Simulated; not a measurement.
# HfSiSe, a database entry at a rescaled volume

```
Hf Si Se
1.0
     3.64463    0.00000    0.00000
     0.00000    3.64463    0.00000
     0.00000    0.00000    8.35354
Hf Si Se
2 2 2
Direct
  0.00000 0.50000 0.25900
  0.50000 0.00000 0.74100
  0.00000 0.00000 0.00000
  0.50000 0.50000 0.00000
  0.00000 0.50000 0.61500
  0.50000 0.00000 0.38500
```

Level: PBE, no spin polarisation; 420 eV; 9×9×4 Γ-centred mesh; fermi-dirac occupations (width 0.1 eV); the program, fixed geometry.

**Question.** What happens at the Fermi level?

**Answer.** It is a metal, with about 0.41 states/eV a cell as the mean within 0.25 eV of the Fermi level, mostly Hf d (59 %) and Si p (20 %).

**Question.** Is the cell too large or too small?

**Answer.** The pressure is -2.2 GPa (compression positive), so with the atoms held at these fractions the cell would first shrink.

**Question.** Which element gives electrons and which takes them?

**Answer.** Bader charges in e: Hf +1.66, Si -0.62, Se -1.03. In the mean Hf gives up most and Se takes most.

**Question.** What is the formation energy?

**Answer.** -0.98 eV an atom against the elements' usual phases (free molecules for gases, crystals otherwise, with no correction for O₂ or N₂), so it is bound against them; other compounds may still compete. Relaxing would lower it.

Origin: a database entry at a rescaled volume.

The run behind this (6 atoms in its input) took 42 s (wall time) on one thread (processor not recorded). The program was a development build.
